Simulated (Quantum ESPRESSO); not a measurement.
BaClF: field gradients at the nuclei

```
CELL_PARAMETERS angstrom
      4.41831     0.00000     0.00000
      0.00000     4.41831     0.00000
      0.00000     0.00000     7.28097
ATOMIC_POSITIONS crystal
  Ba 0.00000 0.50000 0.79500
  Ba 0.50000 0.00000 0.20500
  Cl 0.50000 0.00000 0.64864
  Cl 0.00000 0.50000 0.35136
  F  0.00000 0.00000 0.00000
  F  0.50000 0.50000 0.00000
```
The geometry is a computed Materials Project entry, not a measured one. It is BaClF in P4/nmm; whether this form has been observed was not checked. Stability against distortions was not tested.

Convention: |Vzz| is the largest principal value, η_Q = (Vxx − Vyy)/Vzz, |C_Q| = |eQVzz/h|. Cores are frozen. Against all-electron runs on small test molecules, this scheme's |Vzz| missed by −3 to −9 % on Cl, −6 to +4 % (−29 % in KF) on F. Ba had no test against all-electron runs. Spin–orbit coupling is left out, a limit on Ba.

Quadrupole moments taken as inputs (sizes, barn, from the tables of PySCF and pymatgen): ¹³⁷Ba 0.245, ³⁵Cl 0.0817.

Problem. What do the calculations give at each independent site (field gradients by a PBE PAW density (pw.x of a modified build of Quantum ESPRESSO, JTH datasets) with the all-electron reconstruction of Petrilli and co-workers, 25 Ha, k-mesh 5×5×3 through Γ)?

Solution. 
```json
[
 {"site": "Ba (atoms 1, 2)", "site symmetry": "4mm", "Vzz (a.u.)": "0.031", "η_Q": "0.00", "∣C_Q∣ (MHz)": "1.78 (¹³⁷Ba)"},
 {"site": "Cl (atoms 3, 4)", "site symmetry": "4mm", "Vzz (a.u.)": "-0.129", "η_Q": "0.00", "∣C_Q∣ (MHz)": "2.47 (³⁵Cl)"},
 {"site": "F (atoms 5, 6)", "site symmetry": "-4m2", "Vzz (a.u.)": "0.022", "η_Q": "0.00", "∣C_Q∣ (MHz)": "–"}
]
```
